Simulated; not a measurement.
Consider the following.

Starting cell, MgS (rock salt):

```
CELL_PARAMETERS angstrom
      0.00000     5.12917     5.12917
      2.56459     0.00000     2.56459
      2.56459     2.56459     0.00000
ATOMIC_POSITIONS crystal
  Mg 0.25000 0.50000 0.50000
  Mg 0.75000 0.50000 0.50000
  S  0.00000 0.00000 0.00000
  S  0.50000 0.00000 0.00000
```

A phonon eigenvector at L = (0.5, 0.0, 0.0) is frozen into this cell: atom i moves by Q times the vector below, so Q is the largest atomic displacement, in Å. The cell is held. (q is in reciprocal vectors of the primitive cell; the cell shown is doubled to hold the pattern.)

```
atom       x       y       z
----  ------  ------  ------
S3     0.577  -0.577  -0.577
S4    -0.577   0.577   0.577
```

Atoms not listed stay in place.

The numbers are results of LDA (plane waves to 420 eV, PAW, scalar-relativistic), not measurements. k mesh 11×11×11 (Γ-centred), Fermi-Dirac smearing 0.05 eV. E stands for the smeared free energy. MgS was relaxed with its symmetry unable to fall. The relaxation of MgS began in Pnma and ended in this group. ΔE is measured from the undisplaced structure.

The scan covers Q from -0.280 to 0.280 Å in 13 points.

Task: Which space group does the distorted structure have?

Result: R-3m (No. 166), lowered from Fm-3m.

Task: What is the energy change at Q = 0.280 Å?

Result: 834 meV/cell.

Task: What harmonic wavenumber does the curvature at Q = 0 give?

Result: 299 cm⁻¹.

(A displaced cell: forces are minus the slopes of the energy, force constants its curvatures, and phonons follow from these.)
